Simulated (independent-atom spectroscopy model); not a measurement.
**X-ray reflectivity of WS₂ / Bi₂Se₃ / Si**

Model calculation of the specular X-ray reflectivity by Parratt recursion with Névot-Croce roughness and Henke factors; no beam divergence or background; θ is the grazing angle of incidence, not 2θ. Photon energy 17479.3 eV; layers from the top.

```tsv
layer	density (g/cm³)	thickness (nm)	roughness of its top (nm)
WS₂	7.3	46.3	0.71
Bi₂Se₃	6.71	45.1	0.75
Si	2.33	substrate	0.48
```

```
θ (°)  log₁₀ R
 0.06    -0.02
 0.07    -0.03
 0.08    -0.03
 0.09    -0.04
  0.1    -0.04
 0.11    -0.05
 0.12    -0.06
 0.13    -0.07
 0.14    -0.09
 0.15    -0.12
 0.16    -0.19
 0.17    -0.44
 0.18    -0.70
 0.19    -0.97
  0.2    -1.06
 0.21    -1.40
 0.22    -1.40
 0.23    -1.45
 0.24    -1.84
 0.25    -1.68
 0.26    -1.84
 0.27    -2.01
 0.28    -2.04
 0.29    -2.13
  0.3    -2.12
 0.31    -2.55
 0.32    -2.24
 0.33    -2.54
 0.34    -2.40
 0.35    -2.93
 0.36    -2.48
 0.37    -2.87
 0.38    -2.66
 0.39    -3.25
  0.4    -2.71
 0.41    -3.15
 0.42    -2.91
 0.43    -3.51
 0.44    -2.96
 0.45    -3.35
 0.46    -3.17
 0.47    -3.64
 0.48    -3.24
 0.49    -3.45
  0.5    -3.50
 0.51    -3.66
 0.52    -3.61
 0.53    -3.51
 0.54    -3.92
 0.55    -3.69
 0.56    -4.13
 0.57    -3.61
 0.58    -4.42
 0.59    -3.81
  0.6    -4.72
 0.61    -3.79
 0.62    -4.50
 0.63    -4.05
 0.64    -4.63
 0.65    -4.11
```

The reflectivity stays below one half from 0.17° on. Away from its ends the grid shows 17 minima deeper than 0.02 in log₁₀ R, and log₁₀ R is -4.1 at 0.65°. Above the critical angle this step would barely resolve the fastest fringes.
